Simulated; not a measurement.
According to DFT-PBE with PAW potentials, PdI₂ in the orthorhombic phase (Pnnm; Pd on 2a, I on 4g) relaxes to a = 7.788 Å, b = 8.205 Å, c = 3.893 Å. Pd has 4 nearest neighbours from 2.64 Å (square planar); I has 2 nearest neighbours from 2.64 Å (bent). Against the elements it lies at -23 kJ/mol of atoms, with no fitted shifts.

The Kohn–Sham gap is 0.81 eV (indirect). Electrons at the band edge weigh 0.42, 3.3, 9.4 mₑ (principal values). The hole mass is 1.5, 1.5, 2.4 mₑ (principal values).

The bulk modulus is 2.1 GPa.

The workflow started from a Materials Project entry (that database holds measured and hypothetical structures alike); the Crystallography Open Database copy checked does not list it. COD files the formula under space group No. 14. Its standing as an ambient phase is unchecked. The PBE relaxation kept the symmetry of its start; whether a distortion lowers the energy is not shown. The run is not spin-polarised. A crystal of weakly bound chains computed without a dispersion correction: the cell and the soft elastic constants depend strongly on that. The references are the lowest solids computed at this level, not always the standard phases. Spin–orbit coupling is left out wherever it is not named.

Potentials: the later of the program's two PAW sets.
